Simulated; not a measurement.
# TaSi5 and its competing phases

Theory: DFT PBE, scalar-relativistic, plane waves, PAW. All cells share a 420 eV cutoff and Γ-centred k meshes spaced at most about 0.3 Å⁻¹ (about 0.25 or finer for metals, 2π included). No spin polarisation.

Formation energies are uncorrected and refer to the elements' standard structures at the same level.

All energies are static (0 K, no zero-point motion). Spin–orbit coupling, which can matter for Ta, is left out.

The competitors are the elements and 4 reference phases of this chemical system (from databases or known types: Ta2Si, Ta3Si, Ta5Si3, TaSi2), relaxed at the same level; other known phases may be missing.

The candidate was reached from: HoCu5 type (F-43m).

```
CELL_PARAMETERS angstrom
0.00000 3.50249 3.50249
3.50249 0.00000 3.50249
3.50249 3.50249 0.00000
ATOMIC_POSITIONS crystal
Ta 0.00000 0.00000 0.00000
Si 0.25000 0.25000 0.25000
Si 0.62446 0.62446 0.62446
Si 0.12662 0.62446 0.62446
Si 0.62446 0.62446 0.12662
Si 0.62446 0.12662 0.62446
```

The lowest competing mixture at this composition:

```json
{"phase": "Si", "space group": "-", "source": "element", "share of atoms": "0.5000", "ΔE_f (eV/atom)": "-0.0007"}
{"phase": "TaSi2", "space group": "P6_422 (No. 181)", "source": "COD", "share of atoms": "0.5000", "ΔE_f (eV/atom)": "-0.479"}
```

The lowest database cell of Si (-0.0007) lies slightly below the reference, hence the non-zero entry.

**Question.** What are the hull's energy here, the candidate's formation energy and its margin?

**Answer.** The hull lies at -0.240 eV/atom, the weighted sum of the last column. The candidate has 0.309 eV/atom, which is 0.55 eV/atom above it. The candidate matches no cell in the subsets of the Crystallography Open Database and the Materials Project at hand. A phase this far over the hull is unlikely to be made. It holds Si–Si bonds in all directions (shortest 2.47 Å).
